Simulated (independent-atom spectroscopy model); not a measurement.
Calculated for a thin film: kinematic factor at the mean atomic weight, Rutherford cross section in the laboratory frame with L'Ecuyer screening, area = atoms × cross section. Energy loss, isotope splitting and nuclear resonances are left out, resolution is ideal, and atoms about as light as the ion give no peak. Conditions: 2 MeV ⁴He ions, scattering angle 165°.

Problem. Which composition gives this spectrum?

```tsv
energy (keV)	relative intensity
512	0.33
1815	100.0
```

In this model the signal per atom, relative to the largest, is 0.00667 for the peak at 512, 1.00 for the peak at 1815.

A. Dy₂C₃
B. DyC₂
C. Dy₂C
D. Dy₄C₅

Solution. C. Assignments: 512 C, 1815 Dy. Intensity over signal per atom gives C 0.33/0.00667 ≈ 50, Dy 100.0/1.00 ≈ 100, in the ratio 1 : 2.
